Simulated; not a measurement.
MoSi2-type ThPb2

Computed with an electronic-structure code (plane waves, PAW, 420 eV cutoff): PBEsol, scalar-relativistic, no spin polarisation, Γ-centred 12×12×12 mesh, 0.05 eV Gaussian smearing. The datasets are the program's generated set soft_2.

```
CELL_PARAMETERS angstrom
-1.99377 1.99377 5.41954
1.99377 -1.99377 5.41954
1.99377 1.99377 -5.41954
ATOMIC_POSITIONS crystal
Th 0.00000 0.00000 0.00000
Pb 0.32018 0.32018 0.00000
Pb 0.67982 0.67982 0.00000
```

The structure was built from a prototype; whether the compound forms in it isn't claimed.

The cell above was scaled in volume, and shape and atoms were relaxed at each volume within its symmetry. Energies are counted from the cell above.

```csv
V (Å³/atom),ΔE (meV/atom),P from the stress (GPa)
27.575,10.82,3.14
28.150,2.60,1.48
28.724,0.00,0.00
29.299,2.44,-1.33
29.873,9.33,-2.50
```

Do the energies and the pressures agree? Compare −ΔE/ΔV between neighbouring points (1 meV/Å³ = 0.1602 GPa) with the mean of their pressures.

| interval (Å³/atom) | −ΔE/ΔV (GPa) | mean P (GPa) |
| --- | --- | --- |
| 27.58 to 28.15 | 2.3 | 2.3 |
| 28.15 to 28.72 | 0.7 | 0.7 |
| 28.72 to 29.30 | -0.7 | -0.7 |
| 29.30 to 29.87 | -1.9 | -1.9 |
They differ by 0.02 GPa at most.

What do the two routes give for V0, B0 and B0′?

A third-order Birch–Murnaghan fit of the energies: V0 = 28.72 Å³/atom, B0 = 70 GPa, B0′ = 4.8. A polynomial of P in ln V, with B = −dP/d ln V at P = 0: V0 = 28.72 Å³/atom, B0 = 70 GPa, B0′ = 4.8.

B0·V0 = 69.9 GPa × 28.72 Å³ = 12.53 eV/atom sets the scale: near the minimum ΔE ≈ ½ B0 V0 x², with x = V/V0 − 1, and a pressure of 0.7 GPa squeezes the volume by about 1 %. At the ends of the curve: x = −4.0 % predicts 10.0 meV/atom and the run gives 10.8; x = +4.0 % predicts 10.1 meV/atom and the run gives 9.3. The curve is steeper than the parabola on the compressed side and flatter on the expanded side: the bulk modulus rises with pressure.

For elements this heavy, spin–orbit coupling would shift levels and gaps; it isn't included here. The run is a metal.

Wall times with 3 atoms in the input, where recorded: PBEsol fixed-volume relaxation (4 runs), 12 to 17 s each; PBEsol single point, 24 s. They ran on 4 threads (processor not recorded). Each time covers all that its run computed. The program was a development build.
